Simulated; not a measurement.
An input:

Input:
```yaml
crystal:
  lattice:
    - [1.9366641832, -5.1290807809, 0.0]
    - [1.9366641832, 5.1290807809, 0.0]
    - [0.0, 0.0, 10.2942026031]
  atoms:
    - { symbol: Ta, position: [0.1966968264, 0.8033031736, 0.25] }
    - { symbol: Ta, position: [0.8033031736, 0.1966968264, 0.75] }
    - { symbol: Ta, position: [0.8665702111, 0.1334297889, 0.4400135243] }
    - { symbol: Ta, position: [0.1334297889, 0.8665702111, 0.5599864757] }
    - { symbol: Ta, position: [0.1334297889, 0.8665702111, 0.9400135243] }
    - { symbol: Ta, position: [0.8665702111, 0.1334297889, 0.0599864757] }
    - { symbol: N, position: [0.0469968345, 0.9530031655, 0.381268412] }
    - { symbol: N, position: [0.9530031655, 0.0469968345, 0.618731588] }
    - { symbol: N, position: [0.9530031655, 0.0469968345, 0.881268412] }
    - { symbol: N, position: [0.0469968345, 0.9530031655, 0.118731588] }
    - { symbol: N, position: [0.6920808365, 0.3079191635, 0.5740586629] }
    - { symbol: N, position: [0.3079191635, 0.6920808365, 0.4259413371] }
    - { symbol: N, position: [0.3079191635, 0.6920808365, 0.0740586629] }
    - { symbol: N, position: [0.6920808365, 0.3079191635, 0.9259413371] }
    - { symbol: N, position: [0.2370604831, 0.7629395169, 0.75] }
    - { symbol: N, position: [0.7629395169, 0.2370604831, 0.25] }
kpoints:
  mp_grid: { grid: [8, 8, 3] }
  band_path:
    path:
      - [[0.0, 0.0, 0.0], [-0.5, 0.5, 0.0], [-0.285642616, 0.714357384, 0.0]]  # Γ-Y-C_0
      - [[0.285642616, 0.285642616, 0.0], [0.0, 0.0, 0.0], [0.0, 0.0, 0.5], [0.285642616, 0.285642616, 0.5]]  # Σ_0-Γ-Z-A_0
      - [[-0.285642616, 0.714357384, 0.5], [-0.5, 0.5, 0.5], [-0.5, 0.5, 0.0]]  # E_0-T-Y
      - [[0.0, 0.0, 0.0], [0.0, 0.5, 0.0], [0.0, 0.5, 0.5], [0.0, 0.0, 0.5], [-0.5, 0.5, 0.5]]  # Γ-S-R-Z-T
      - [VBM, CBM]
    npoints: 5
hamiltonian:
  xc: r2scan
  pseudopotentials: { paw: { folder: ./paw }, kind: paw }
scf:
  n_extra_bands: 32
  convergence: { dr2_threshold: 0.0000000001 }
  occupations: { method: fixed }
checkpoint: { write: static.run }
output:
  forces: true
  stress: true
  eigenvalues: true
  cutoff_correction: 700 eV
  dos:
    e_range: [-15.0, 12.0]
    de: 0.05
    nscf_kmesh: { grid: [12, 12, 4] }
    projected: { site_lists: { cell: [N, Ta] } }
```

How many symmetry operations and irreducible k-points will the run report?

8 operations, 42 of 192 k-points.

With a cutoff of 500 eV, how many plane waves at Γ?

5125.

It took about 12 core-minutes (a rough figure) on shared server cores.

Space group Cmcm. The first step of the workflow began from a Materials Project structure, measured or hypothetical; the Crystallography Open Database files this formula in space group No. 63, but the cells were not matched. Whether it is the stable phase at ambient conditions was not checked. Symmetry was held in the r²SCAN relaxation; its stability against distortions is not shown here. No spin polarisation was allowed. Spin–orbit coupling is left out wherever it is not named.

Potentials: the earlier of the program's two PAW sets. The files were generated under PBE; for other functionals the program regenerates the frozen cores, and for LDA and PBEsol the local potential too.

The program is a plane-wave DFT code.
